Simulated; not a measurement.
Data:

BaTiO₃:
```
CELL_PARAMETERS angstrom
      0.00000     2.79393    -2.79909
      0.00000     2.79393     2.79909
      3.92323     0.00000     0.00000
ATOMIC_POSITIONS crystal
  Ba 0.99831 0.00169 0.00000
  Ti 0.48809 0.51191 0.50000
  O  0.50895 0.98533 0.50000
  O  0.01467 0.49105 0.50000
  O  0.51010 0.48990 0.00000
```

This is the LDA-relaxed structure. Cartesian axes are those of the cell as given.

Task: All from plane-wave PAW LDA, unless another level is named. Predict the magnitude of the largest static χ(2) component.

Result: 42 pm/V.

Task: And the electronic dielectric constant ε∞ (DFPT)?

Result: 6.50 (xx), 6.30 (yy), 6.03 (zz).

Task: Give the Born charges (a third of the trace).

Result: Ba +2.80, Ti +6.69, O -3.25 to -3.12 e.

Space group Amm2. This is a known low-temperature phase of the composition, computed here at zero pressure and temperature. The cell was relaxed with LDA under the symmetry of its start. At this level the phase is dynamically unstable (imaginary phonons). No spin polarisation was allowed. Scalar-relativistic: spin–orbit coupling is off unless named, which matters more the heavier the elements.

Potentials: the later of the program's two PAW sets.
